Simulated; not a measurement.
With PBE (plane waves, PAW), KInO₂ in the trigonal phase (R-3m; K on 3b, In on 3a, O on 6c) relaxes to a = 3.360 Å, c = 18.487 Å. K has 6 nearest neighbours from 2.74 Å (octahedral); In has 6 nearest neighbours from 2.26 Å (octahedral). Its formation energy from the elements is -1542 meV/atom, with no fitted shifts.

It is gapped at this level: 2.10 eV (indirect). The valence maximum lies at L and the conduction minimum at Γ.

The workflow started from a Materials Project entry (that database holds measured and hypothetical structures alike); the Crystallography Open Database copy checked does not list it. Its standing as an ambient phase is unchecked. The cell was relaxed with PBE under the symmetry of its start; its stability against distortions is not shown here. The references are the lowest solids computed at this level, not always the standard phases (solids in place of the gases). Scalar-relativistic: spin–orbit coupling is off unless named, which matters more the heavier the elements.

Potentials: the later of the program's two PAW sets.
